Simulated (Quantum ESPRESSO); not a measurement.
Al2SiGaO5N, input and log of a self-consistent run

Computed values, not a measurement. The program is pw.x of Quantum ESPRESSO 7.5 (plane-wave density functional theory). The cell is made up: 10 atoms on a corundum lattice, with randomly drawn elements, strain and displacements, not relaxed. PseudoDojo standard norm-conserving files (v0.5 for PBE, v0.4.1 for LDA and PBEsol) set the functional; there is no spin polarisation, spin-orbit coupling or dispersion term, and the masses in the input are unused placeholders.

Input:

```
&control calculation='scf', pseudo_dir='./dojo.nc.sr.pbe.v0_5.standard.upf', outdir='./o', disk_io='low', tprnfor=.true., tstress=.true. /
&system ibrav=0, nat=10, ntyp=5, nbnd=35, ecutwfc=105.61755193, nosym=.true., tot_charge=0,
 occupations='smearing', smearing='fd', degauss=0.0018374661
/
&electrons conv_thr=7.350e-09, electron_maxstep=60, /
ATOMIC_SPECIES
Al 1.0 Al.upf
Ga 1.0 Ga.upf
N 1.0 N.upf
O 1.0 O.upf
Si 1.0 Si.upf
CELL_PARAMETERS angstrom
2.4126 1.3929 4.373
-2.4126 1.3929 4.373
0.0 -2.7858 4.373
ATOMIC_POSITIONS angstrom
Al -0.0259 -0.0072 4.597
Al -0.0177 -0.0062 1.8386
Si -0.0049 0.0895 8.5454
Ga 0.0078 0.0416 11.1718
O -0.9114 1.3712 7.6541
O -0.6682 -1.5719 7.7003
O 1.6372 0.1644 7.5763
O 0.8772 -1.3431 5.3449
N 0.6965 1.5576 5.442
O -1.6329 -0.1449 5.4965
K_POINTS automatic
8 8 8 1 1 1
```

The log is shortened where brackets say so; the opening notice, blank lines, dates and the lines on written files are dropped, and the path of the files is cut. It prints rydbergs, bohrs and kilobars, and counts compression as positive stress. With no partly filled state, the Fermi energy that it prints is only some level between the filled and the empty states on the mesh, and need not lie in the true gap.

```
     Program PWSCF v.7.5
     Parallel version (MPI & OpenMP), running on       4 processor cores
     Number of MPI processes:                 4
     Threads/MPI process:                     1
     [start-up lines left out]
     bravais-lattice index     =            0
     lattice parameter (alat)  =       9.7982  a.u.
     unit-cell volume          =     595.0214 (a.u.)^3
     number of atoms/cell      =           10
     number of atomic types    =            5
     number of electrons       =        58.00
     number of Kohn-Sham states=           35
     kinetic-energy cutoff     =     105.6176  Ry
     charge density cutoff     =     422.4702  Ry
     scf convergence threshold =      7.3E-09
     mixing beta               =       0.7000
     number of iterations used =            8  plain     mixing
     Exchange-correlation= PBE
                           (   1   4   3   4   0   0   0)
     [axes and pseudopotential details left out]
   Cartesian axes
     site n.     atom                  positions (alat units)
         1        Al     tau(   1) = (  -0.0049952  -0.0013886   0.8866007  )
         2        Al     tau(   2) = (  -0.0034137  -0.0011958   0.3546017  )
         3        Si     tau(   3) = (  -0.0009450   0.0172614   1.6481091  )
         4        Ga     tau(   4) = (   0.0015043   0.0080232   2.1546499  )
         5        O      tau(   5) = (  -0.1757772   0.2644566   1.4762085  )
         6        O      tau(   6) = (  -0.1288724  -0.3031646   1.4851188  )
         7        O      tau(   7) = (   0.3157587   0.0317070   1.4612036  )
         8        O      tau(   8) = (   0.1691812  -0.2590371   1.0308445  )
         9        N      tau(   9) = (   0.1343305   0.3004066   1.0495717  )
        10        O      tau(  10) = (  -0.3149294  -0.0279461   1.0600828  )
     number of k points=   256  Fermi-Dirac smearing, width (Ry)=  0.0018
     Number of k-points >= 100: set verbosity='high' to print them.
     Dense  grid:    87151 G-vectors     FFT dimensions: (  72,  72,  72)
     Estimated max dynamical RAM per process >     507.11 MB
     Estimated total dynamical RAM >       1.92 GB
     Initial potential from superposition of free atoms
     starting charge      57.9918, renormalised to      58.0000
     Starting wfcs are   45 randomized atomic wfcs
     total cpu time spent up to now is       32.8 secs
     per-process dynamical memory:   470.8 Mb
     Self-consistent Calculation
     iteration #  1     ecut=   105.62 Ry     beta= 0.70
     Davidson diagonalization with overlap
     ethr =  1.00E-02,  avg # of iterations =  3.1
     total cpu time spent up to now is      122.1 secs
     total energy              =    -356.56276043 Ry
     estimated scf accuracy    <       2.25786336 Ry
     iteration #  2     ecut=   105.62 Ry     beta= 0.70
     Davidson diagonalization with overlap
     ethr =  3.89E-03,  avg # of iterations =  2.7
     total cpu time spent up to now is      204.1 secs
     total energy              =    -357.23753039 Ry
     estimated scf accuracy    <       1.58013009 Ry
     iteration #  3     ecut=   105.62 Ry     beta= 0.70
     Davidson diagonalization with overlap
     ethr =  2.72E-03,  avg # of iterations =  2.0
     total cpu time spent up to now is      274.3 secs
     total energy              =    -357.50888880 Ry
     estimated scf accuracy    <       0.03005736 Ry
     iteration #  4     ecut=   105.62 Ry     beta= 0.70
     Davidson diagonalization with overlap
     ethr =  5.18E-05,  avg # of iterations =  8.8
     total cpu time spent up to now is      379.5 secs
     total energy              =    -357.52414144 Ry
     estimated scf accuracy    <       0.00702374 Ry
     iteration #  5     ecut=   105.62 Ry     beta= 0.70
     Davidson diagonalization with overlap
     ethr =  1.21E-05,  avg # of iterations =  4.2
     total cpu time spent up to now is      459.6 secs
     total energy              =    -357.52482368 Ry
     estimated scf accuracy    <       0.00204084 Ry
     [iterations 6 to 7 left out]
     iteration #  8     ecut=   105.62 Ry     beta= 0.70
     Davidson diagonalization with overlap
     ethr =  2.09E-08,  avg # of iterations =  4.2
     total cpu time spent up to now is      706.6 secs
     total energy              =    -357.52483246 Ry
     estimated scf accuracy    <       0.00000424 Ry
     iteration #  9     ecut=   105.62 Ry     beta= 0.70
     Davidson diagonalization with overlap
     ethr =  7.32E-09,  avg # of iterations =  2.0
     total cpu time spent up to now is      776.7 secs
     total energy              =    -357.52483323 Ry
     estimated scf accuracy    <       0.00000010 Ry
     iteration # 10     ecut=   105.62 Ry     beta= 0.70
     Davidson diagonalization with overlap
     ethr =  1.73E-10,  avg # of iterations =  4.0
     total cpu time spent up to now is      859.4 secs
     total energy              =    -357.52483327 Ry
     estimated scf accuracy    <       0.00000002 Ry
     iteration # 11     ecut=   105.62 Ry     beta= 0.70
     Davidson diagonalization with overlap
     ethr =  3.18E-11,  avg # of iterations =  2.0
     total cpu time spent up to now is      934.5 secs
     total energy              =    -357.52483327 Ry
     estimated scf accuracy    <          8.6E-09 Ry
     iteration # 12     ecut=   105.62 Ry     beta= 0.70
     Davidson diagonalization with overlap
     ethr =  1.48E-11,  avg # of iterations =  2.0
     total cpu time spent up to now is     1003.8 secs
     End of self-consistent calculation
     Number of k-points >= 100: set verbosity='high' to print the bands.
     the Fermi energy is    12.1474 ev
!    total energy              =    -357.52483327 Ry
     estimated scf accuracy    <          3.5E-10 Ry
     smearing contrib. (-TS)   =       0.00000000 Ry
     internal energy E=F+TS    =    -357.52483327 Ry
     The total energy is F=E-TS. E is the sum of the following terms:
     one-electron contribution =     -99.48608713 Ry
     hartree contribution      =      97.70759403 Ry
     xc contribution           =     -98.53698529 Ry
     ewald contribution        =    -257.20935489 Ry
     convergence has been achieved in  12 iterations
     Forces acting on atoms (cartesian axes, Ry/au):
     atom    1 type  1   force =     0.02004972    0.07342529    0.01171530
     atom    2 type  1   force =    -0.02554873    0.03604942   -0.00540037
     atom    3 type  5   force =     0.02353230   -0.11810283    0.03163946
     atom    4 type  2   force =     0.03427501   -0.08049818    0.01823830
     atom    5 type  4   force =     0.00397153   -0.08240505    0.04628592
     atom    6 type  4   force =     0.00567710    0.09642098   -0.01016472
     atom    7 type  4   force =    -0.05411132    0.02500646    0.04874157
     atom    8 type  4   force =     0.03124034   -0.03319891   -0.00473386
     atom    9 type  3   force =    -0.01185771    0.02665260   -0.06214944
     atom   10 type  4   force =    -0.02722824    0.05665023   -0.07417215
     Total force =     0.268289     Total SCF correction =     0.000019
     Computing stress (Cartesian axis) and pressure
          total   stress  (Ry/bohr**3)                   (kbar)     P=       56.80
   0.00041918   0.00024192   0.00004138           61.66       35.59        6.09
   0.00024192   0.00031579  -0.00007779           35.59       46.45      -11.44
   0.00004138  -0.00007779   0.00042332            6.09      -11.44       62.27
     init_run     :     29.00s CPU     29.83s WALL (       1 calls)
     electrons    :    967.06s CPU    971.06s WALL (       1 calls)
     forces       :      7.02s CPU      7.09s WALL (       1 calls)
     stress       :     26.36s CPU     26.39s WALL (       1 calls)
     [timing details left out]
     PWSCF        :  17m12.68s CPU  17m17.97s WALL
     JOB DONE.
```

In other units: free energy -4864.373 eV for the cell, pressure 5.68 GPa, largest force component 3.037 eV/Å. This run is the check on a run of the same cell at 1143 eV and a 6 x 6 x 6 mesh: rerunning at 1437 eV and a 8 x 8 x 8 mesh moved values by no more than 0.003 eV in energy, 0.02 GPa in stress and 0.002 eV/Å in force.